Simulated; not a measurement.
**TaH: relaxation**

input.yaml:

```yaml
crystal:
  lattice:
    - [1.424181, 2.466751, 0.0]
    - [-1.424181, 2.466751, 0.0]
    - [0.0, 0.0, 2.795039]
  atoms:
    - { symbol: H, position: [0.0, 0.0, 0.0] }
    - { symbol: Ta, position: [0.3333, 0.3334, 0.5] }
  symmetry: { tolerance: 0.0003 }
kpoints:
  mp_grid: { grid: [12, 12, 10], shift: [0, 0, 0] }
magnetization:
  spin_polarized: false
scf:
  occupations: { method: gaussian, width: 0.0127 }
  lower_state_search: "off"
hamiltonian:
  pseudopotentials: { kind: paw }
  xc: r2scan
basis:
  ecutwfc: 500
  fft_grid_basis: typed
relax:
  max_steps: 80
  cell: { p_target: 0.0 }
output:
  forces: true
  stress: true
  eigenvalues: true
  bader: true
  populations: true
  elf: true
  write_potential: true
  volumetric_format: npy
  dos:
    e_range: [-12, 8]
    de: 0.05
    projected: { site_lists: { H: [H], Ta: [Ta] } }
checkpoint:
  read: saved_state
```

Launch command:

```bash
dft run input.yaml --threads 2 --pin off --max-ram 3584MiB --backend cpu --events-out ev --progress --plain --runs-dir out
```

Origin of the cell: a known structure type with other elements, at an estimated volume, so it need not be a known compound.

The saved state is a converged single point of the same cell.

Steps («new basis» is an SCF on plane waves selected anew at the same cell):

```csv
step,ΔF (meV/atom),max force component (eV/Å),P (GPa),volume (Å³),SCF iterations,step was
1,0.0,0.000,14.20,19.64,6,accepted
2,-28.7,0.000,-6.58,21.65,6,accepted
3,-37.9,0.000,-1.11,21.00,5,accepted
4,-38.2,0.000,-0.04,20.88,4,accepted
5,-38.5,0.000,-0.02,20.88,5,new basis
```

Step 1, with forces in eV/Å:

```xyz
2
Lattice="1.424 2.467 0.000 -1.424 2.467 0.000 0.000 0.000 2.795" Properties=species:S:1:pos:R:3:forces:R:3 pbc="T T T" step=1
H     0.000    0.000    0.000    0.000    0.000    0.000
Ta    0.000    1.645    1.398    0.000    0.000    0.000
```

Step 2, with forces in eV/Å:

```xyz
2
Lattice="1.494 2.588 0.000 -1.494 2.588 0.000 0.000 0.000 2.800" Properties=species:S:1:pos:R:3:forces:R:3 pbc="T T T" step=2
H     0.000    0.000    0.000    0.000    0.000    0.000
Ta    0.000    1.725    1.400    0.000    0.000    0.000
```

Step 3, with forces in eV/Å:

```xyz
2
Lattice="1.473 2.552 0.000 -1.473 2.552 0.000 0.000 0.000 2.793" Properties=species:S:1:pos:R:3:forces:R:3 pbc="T T T" step=3
H     0.000    0.000    0.000    0.000    0.000    0.000
Ta    0.000    1.701    1.396    0.000    0.000    0.000
```

Step 5, with forces in eV/Å:

```xyz
2
Lattice="1.471 2.547 0.000 -1.471 2.547 0.000 0.000 0.000 2.788" Properties=species:S:1:pos:R:3:forces:R:3 pbc="T T T" step=5
H     0.000    0.000    0.000    0.000    0.000    0.000
Ta    0.000    1.698    1.394    0.000    0.000    0.000
```

```
Free energy lowered by  : 38.5 meV/atom
Volume change           : 6.34 %
Final pressure          : -0.02 GPa
Relaxation steps listed : 5
```

Caveats: no moments, though an odd count or open d shells may carry them; no spin-orbit coupling, though heavy elements are present; the relaxation held the start's symmetry, so the end may be a saddle point.

It ran for 26 s on 2 threads of Arm Neoverse V1 (shared host), peak memory 0.42 GiB, from a saved density.
